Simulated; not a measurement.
Calculated with an electronic-structure code: Rb$_{2}$TiBr$_{6}$, settings compared

Launch command:

```bash
dft run input.yaml --threads 1 --pin off --max-ram 2560MiB --backend cpu --events-out ev --progress --plain --runs-dir out
```

input.yaml:

```yaml
crystal:
  lattice:
    - [0.0, 5.156985, 5.156985]
    - [5.156985, 0.0, 5.156985]
    - [5.156985, 5.156985, 0.0]
  atoms:
    - { symbol: Ti, position: [0.0, 0.0, 0.0] }
    - { symbol: Rb, position: [0.25, 0.25, 0.25] }
    - { symbol: Rb, position: [0.75, 0.75, 0.75] }
    - { symbol: Br, position: [0.765, 0.235, 0.235] }
    - { symbol: Br, position: [0.235, 0.765, 0.235] }
    - { symbol: Br, position: [0.235, 0.765, 0.765] }
    - { symbol: Br, position: [0.765, 0.235, 0.765] }
    - { symbol: Br, position: [0.235, 0.235, 0.765] }
    - { symbol: Br, position: [0.765, 0.765, 0.235] }
  symmetry: { tolerance: 0.0003 }
kpoints:
  mp_grid: { grid: [3, 3, 3], shift: [0, 0, 0] }
magnetization:
  spin_polarized: false
scf:
  occupations: { method: fermi_dirac }
hamiltonian:
  pseudopotentials: { kind: paw }
  xc: r2scan
basis:
  ecutwfc: 500
output:
  forces: true
  stress: true
  eigenvalues: true
```

Origin of the cell: a known structure type with other elements, at an estimated volume, so it need not be a known compound.

The smearing width isn't typed, so it takes its default of 0.1 eV.

Output of this run (shortened):

```
Pseudopotentials: kind: paw
Pseudopotential: Ti, paw, valence charge 12, recommended cutoff 500 eV (meta_gga), Ti.paw
Pseudopotential: Rb, paw, valence charge 9, recommended cutoff 500 eV (meta_gga), Rb.paw
Pseudopotential: Br, paw, valence charge 7, recommended cutoff 500 eV (meta_gga), Br.paw
Functional definition: r2SCAN
  exchange = r2scan_x(k0 = k0, k1 = k1, a1 = a1)
  correlation = r2scan_c
Crystal: 9 atoms, lattice volume = 274.295 Å³
Basis set: ecut = 500 eV, 6879 PW (Γ), exchange–correlation on 216×216×216 points (64 copies of the dense FFT grid, shifted against one another)
Bands: 45, of which v1, the nominal top of the filled ones, is band 36 counted from 1 (35 counted from 0)
Symmetry: 48 space group operations
[… 11 lines left out …]
Initial density: superposition of atomic densities (neutral atoms: chi_scale 0, normalization atom), corrected by the library's trained network
Functional: x = r2scan, c = r2scan; τ floored in thin density (d = 2e-4 eV/Å³)
SCF iter   1: F=—  HF=-25832.558743 eV  Δρ=1.07e-2  dr2=6.70e-1  dr2_τ=5.29e-2
SCF iter   2: F=—  HF=-25832.616035 eV  Δρ=9.37e-3  dr2=4.36e-1  dr2_τ=3.48e-2  defer=6
SCF iter   3: F=—  HF=-25832.561755 eV  Δρ=1.55e-3  dr2=5.97e-3  dr2_τ=3.78e-4  defer=2
SCF iter   4: F=—  HF=-25832.564120 eV  Δρ=1.24e-3  dr2=7.35e-3  dr2_τ=1.95e-4  defer=2
SCF iter   5: F=—  HF=-25832.563126 eV  Δρ=2.57e-4  dr2=2.84e-4  dr2_τ=4.64e-6  defer=1
SCF iter   6: F=—  HF=-25832.563099 eV  Δρ=3.46e-5  dr2=5.36e-6  dr2_τ=4.41e-7  defer=1
SCF iter   7: F=—  HF=-25832.563022 eV  Δρ=6.18e-6  dr2=1.67e-7  dr2_τ=9.14e-9  defer=1
SCF iter   8: F=-25832.563022 eV  HF=-25832.563022 eV  Δρ=6.92e-7  dr2=2.73e-9  dr2_τ=2.78e-10
SCF 1 converged in 8 iterations: F = -25832.563022 eV  dr2 = 2.73e-9
SCF converged after 8 iterations
Free energy (F): -25832.563022 eV
Harris-Foulkes:  -25832.563022 eV  (|F-HF|=5.09e-11)
Internal energy: -25832.562862 eV  (E = F + TS)
E sigma→0 (E₀):  -25832.562942 eV
Entropy (-TS):   -0.000161 eV (-0.018 meV/atom)
Fermi energy:    4.068132 eV
--- Per-component energies (eV) ---
  E_band       = -553.467683
  E_kinetic    = 1471.777275
  E_local      = -4116.310894  (includes V_loc(G=0)·N_el)
  E_nonlocal   = 769.849937
  E_hartree    = 1353.531946
  E_xc         = -1853.347020
  E_vxc        = -1129.811821  (∫ρ·V_xc dr)
  E_paw        = -19945.861324  (= ΣΔE_a)
  E_vpaw       = -316.110284  (= ΣTr[D̂ρ^β])
  E_aug_tail   = 0.000097  (compensation charges beyond the density's cutoff)
  E_vtau       = 60.074470  (kinetic-family band-sum trace: ∫τ·v_τ [+ j·A + Jᵃ·Aᵃ] dr)
  E_ewald      = -3510.706405
  E_core_change = -1.496474  (= ΣΔE_core)
  E_smearing   = -0.000161  (= −TS)
  Σ components = -25832.563022   (vs F -25832.563022, Δ=0.00e0)
--- Forces (eV/Å), atoms counted from 1 ---
  atom   1  Ti    -0.000000     0.000000     0.000000
[… 3 lines left out …]
  atom   5  Br     0.000000     1.171701    -0.000000
  atom   6  Br    -1.171701     0.000000    -0.000000
  atom   7  Br    -0.000000    -1.171701     0.000000
  atom   8  Br     0.000000     0.000000     1.171701
  atom   9  Br     0.000000     0.000000    -1.171701
  max |Σ_I F_I| component: 4.44e-16 eV/Å
--- Stress (GPa, compression-positive) ---
        3.972271       0.000000       0.000000
        0.000000       3.972271      -0.000000
        0.000000      -0.000000       3.972271
  P = ⅓ Tr σ = 3.9723 GPa (39.723 kbar)
```

The same input was run again with these changes:

1. `scf.lower_state_search` default → standard; `crystal.symmetry` { tolerance: 0.0003 } → { detect: false }; `basis.ecutwfc` 500 → "300 eV"
2. `scf.occupations.method` fermi_dirac → tetrahedron; `scf.initial_density.chi_scale` default → 0.3
3. `total_charge` default → 1; `hamiltonian.xc` r2scan → rpbe
4. `kpoints.mp_grid.grid` [3, 3, 3] → [4, 4, 4]; `hamiltonian.hubbard` default → { sites: [{ species: Ti, l: d, u_eff: 4.0 }], double_counting: fll }

```
 run        end  SCF iterations  P (GPa)  max force component (eV/Å)  moment (μB)  ΔE(σ→0) (meV/atom)
base  converged               8     3.97                       1.172            –                   0
   1  converged               8     3.98                       1.175            –               30.26
   2  converged              11     3.97                       1.172            –               -0.01
   3  converged               9        –                       1.190            –                   –
   4  converged               9     4.63                       1.386            –                   –
```

Energies are compared only where functional, datasets, charge and starting cell are the same.

Not properties of the system: run 1 (too coarse or loose: `basis.ecutwfc` = "300 eV").

Run 1: the cutoff lies below the datasets' advice.
Run 2: forces and stress under tetrahedra may miss the slope of the energy.
Run 3: charged cell with a uniform background, whose pressure depends on convention; forces of this functional can be a tenth off on datasets made under PBE; no moments, though an odd count or open d shells may carry them; the k mesh is coarse if the cell is a metal.

The base run took 12 s on 1 thread of Arm Neoverse V1, with other jobs on the host, peak memory 1.1 GiB, from the program's own first density.
